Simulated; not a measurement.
K2GeF6:
```
K2GeF6
1.0
    5.61027     0.00000     0.00000
   -2.80514     4.85864     0.00000
    0.00000     0.00000     4.61367
K Ge F
2 1 6
Direct
  0.33333   0.66667   0.70092
  0.66667   0.33333   0.29908
  0.00000   0.00000   0.00000
  0.84613   0.15387   0.78050
  0.15387   0.84613   0.21950
  0.84613   0.69227   0.78050
  0.15387   0.30773   0.21950
  0.30773   0.15387   0.78050
  0.69227   0.84613   0.21950
```

Relaxed with r²SCAN.

Task: Map the electron localisation function on the plane through (0.333, 0.667, 0.701) spanned by u = [0, 0, 1] and v = [1, -1, 0] in lattice vectors, from r²SCAN (plane waves, PAW).

Result: x is the fraction of u, y of v (the angle between them is 90°; rows are the nearest grid lines); atoms in the plane: K at (0.00, 0.00), K at (0.60, 0.33), Ge at (0.30, 0.67), F at (0.08, 0.51), F at (0.52, 0.82).
```
|+#@@@%=          =%@@@#+|
|@@@@@*.   ....   .+@@@@@|
|@@@%*:   -++++-.  .*%@@@|
|::.    -#%@@@@%%+.   .::|
|      .=#@%*=#@@%+.     |
|     ..:+#%%%%@%#=      |
|   ....::=*%%%%*=.      |
|  ...    .::...         |
| ..:.     ...           |
|***+-::.....        .-=*|
|%%%%#+:....         -*%%|
|%*=*%%*-.          :*%@%|
|@%%@@@#-            =#@@|
|*####+.   =#%@@@%*.  .=*|
|:-==-.   =%@@@@@@@*.   :|
|       .+%@@@#*%@@@#:   |
|        =%@@@%%@@@@*.   |
|         -#%@@@@@%+.    |
|          :=*###*=.     |
|                        |
|--:.                .---|
|@@@@#-            -#@@@@|
|@@@@@*:          .*@@@@@|
|+#@@@%=          =%@@@#+|
```
Scale: ten equal steps from -0.004 (start of ' ') to 0.880 (end of '@'), in the order ' .:-=+*#%@'; x runs from 0.000 to 1.00, y from 0.000 (bottom) to 1.00 (top).

The density is the valence pseudo-density with augmentation charge, so density and ELF within about 1 Å of a nucleus are not all-electron values.

Space group P-3m1. The first step of the workflow began from a Materials Project structure, measured or hypothetical; the Crystallography Open Database files this formula in space group No. 164, but the cells were not matched. Its standing as an ambient phase is unchecked. The cell was relaxed with r²SCAN under the symmetry of its start; its stability against distortions is not shown here.

Potentials: the later of the program's two PAW sets.
